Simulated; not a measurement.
Formation energy of antifluorite-structured Th2Te

Method: PBEsol, scalar-relativistic; no spin polarisation; PAW, 420 eV, Γ-centred 8×8×8 mesh, 0.05 eV Gaussian smearing; PAW files: the program's generated set soft_2.

This is a trial structure made by placing the elements on a prototype's sites, so it needn't be the stable form.

Symmetry: Fm-3m, No. 225, cubic system. Conventional cell: a = 7.343 Å, b = 7.343 Å, c = 7.343 Å, α = 90.00°, β = 90.00°, γ = 90.00°. Around Th (site symmetry -43m) lie 4 Te at 3.18 Å. Te (site symmetry m-3m) is surrounded by 8 Th at 3.18 Å. (Shells end 15 % past the nearest neighbour.)

The elements were computed in their standard states with the same datasets, cutoff and functional (metals past bismuth relaxed, though not below 94.5 % of their measured volumes, the rest of the way estimated from pressure and bulk modulus). Total energies depend on the potentials used, so only differences within one code and one set of settings carry meaning.

Energy of the relaxed cell (3 atoms, smearing extrapolated to zero): -33014.395 eV. Elements, in eV/atom: Th -13056.138, Te -6901.513.

Q: What is the formation energy?

A: [-33014.395 − (2 × -13056.138 + 1 × -6901.513)] / 3 = -0.20 eV/atom, or -20 kJ per mole of atoms.

The value is for 0 K, without zero-point energy. A negative value shows stability against the elements alone, not against other compounds or structures.

A formal count (Th⁴⁺, Te²⁻) leaves 6 electrons a formula unit beyond the anions' closed shells. They go into the bands above the anion p states, which fits the metal found.

For elements this heavy, spin–orbit coupling would shift levels and gaps; it isn't included here.

Timing: 5 of the runs behind this (PBEsol single point; inputs of 3 atoms) took 1.5 to 5.9 s of wall time each (median 1.6 s), on 4 threads of Arm Neoverse V1. Launch command: `dft run input.yaml --threads 4 --pin off --max-ram 4096MiB --backend cpu --events-out ev --progress --plain --runs-dir out`. The hosts were shared with other jobs. The program was a development build.
